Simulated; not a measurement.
## Polymorphs of AlV2C

Level of theory: DFT PBE, scalar-relativistic, plane waves, PAW. Settings: cutoff 420 eV, Γ-centred meshes spaced at most about 0.3 Å⁻¹, and about 0.25 Å⁻¹ or finer for metals (2π included), Gaussian smearing. No spin polarisation.

Energies over the elements count from the elements' standard structures at the same level, with no fitted energy shifts.

These are static total energies at zero pressure. Larger cells and other orderings weren't all tried, so the list isn't exhaustive. The reference form of C is held partly by dispersion forces, which this level lacks.

Invented guesses and database cells were relaxed alike, and ends that match in structure were merged. ΔE counts from the first row. Coordination counts Al or V atoms around C (for each partner element, those within 1.25 times its shortest distance or 1.15 times the sum of covalent radii, where it is the nearest in units of that sum or under 1.3). The ends were matched against large subsets of the Crystallography Open Database and the Materials Project, so a missing match doesn't prove that a structure is unreported.

| # | reached from | type and space group | atoms | Å³/atom | coordination | ΔE (meV/atom) | gap on mesh (eV) | in databases |
| --- | --- | --- | --- | --- | --- | --- | --- | --- |
| 1 | a Materials Project cell | MAX phase (211), P6_3/mmc (No. 194) | 8 | 12.0 | C 6 | 0 | 0.00 | Materials Project |
| 2 | random cell | P-3m1 (No. 164) | 4 | 12.2 | C 6 | 127 | 0.00 | no match |
| 3 | random cell | P4/mmm (No. 123) | 4 | 13.0 | C 8 | 837 | 0.00 | no match |
| 4 | random cell | P6/mmm (No. 191) | 4 | 13.1 | C 8 | 1061 | 0.00 | no match |

The lowest: Space group P6_3/mmc (No. 194), hexagonal, a = 2.905 Å, c = 13.130 Å. Al is surrounded by 6 V at 2.74 Å and 6 Al at 2.90 Å; V has 3 C at 2.02 Å, 3 Al at 2.74 Å and 9 V at 2.80–2.90 Å; C is surrounded by 6 V at 2.02 Å. Its energy over the elements is −0.53 eV/atom. It lies below the elements, which doesn't yet make it stable against other compounds or structures. Materials Project cells can be hypothetical, and an observed structure of this formula, if there is one, may be missing.

```cif
data_structure
_symmetry_space_group_name_H-M 'P6_3/mmc'
_symmetry_Int_Tables_number 194
_cell_length_a 2.9047
_cell_length_b 2.9047
_cell_length_c 13.1296
_cell_angle_alpha 90.000
_cell_angle_beta 90.000
_cell_angle_gamma 120.000
_cell_volume 95.94
loop_
_atom_site_label
_atom_site_type_symbol
_atom_site_symmetry_multiplicity
_atom_site_Wyckoff_symbol
_atom_site_fract_x
_atom_site_fract_y
_atom_site_fract_z
_atom_site_occupancy
Al1 Al 2 c 0.33333 0.66667 0.25000 1
V1 V 4 f 0.33333 0.66667 0.58538 1
C1 C 2 a 0.00000 0.00000 0.00000 1
```

The second: Space group P-3m1 (No. 164), trigonal, a = 2.886 Å, c = 6.770 Å. Counting Al or V atoms around C, the first and the second both have C 6. Cells relaxed within their symmetry can be saddle points. Some types were kept out of the candidates beforehand, so the set may lack a known form.
